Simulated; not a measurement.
MnSe at several levels of theory

One geometry, relaxed with PBE, and single points on it; plane waves with PAW potentials, scalar-relativistic unless the row names spin-orbit coupling. Meshes are on the primitive cell of 2 atoms. Gaps are the least over mesh and band path; pressure is positive in compression. Smearing is Gaussian, 0.10 eV.

```
CELL_PARAMETERS angstrom
0.00000 2.69089 2.69089
2.69089 0.00000 2.69089
2.69089 2.69089 0.00000
ATOMIC_POSITIONS crystal
Mn 0.00000 0.00000 0.00000
Se 0.50000 0.50000 0.50000
```

| level | cutoff (eV) | k mesh | gap (eV) | pressure (GPa) | largest moment (μB) | rough cost with bands (core-min) |
| --- | --- | --- | --- | --- | --- | --- |
| PBE | 420 | 14×14×14 | 0 | 0.0 | 4.18 | 0.6 |

Problem. What do r2SCAN, LDA give on the same cell?

Solution.
```csv
level,cutoff (eV),k mesh,gap (eV),pressure (GPa),largest moment (μB),rough cost with bands (core-min)
r2SCAN,500,14×14×14,0,3.6,4.48,1.4
LDA,420,14×14×14,0,-8.1,4.05,0.8
```

The state reached may not be the lowest one. The cell holds one magnetic atom, so it can only be ferromagnetic; an antiferromagnetic order may lie lower.

Hardware for the timed runs behind this: one thread of Arm Neoverse V1. The hosts were shared with other jobs. The program was a development build.
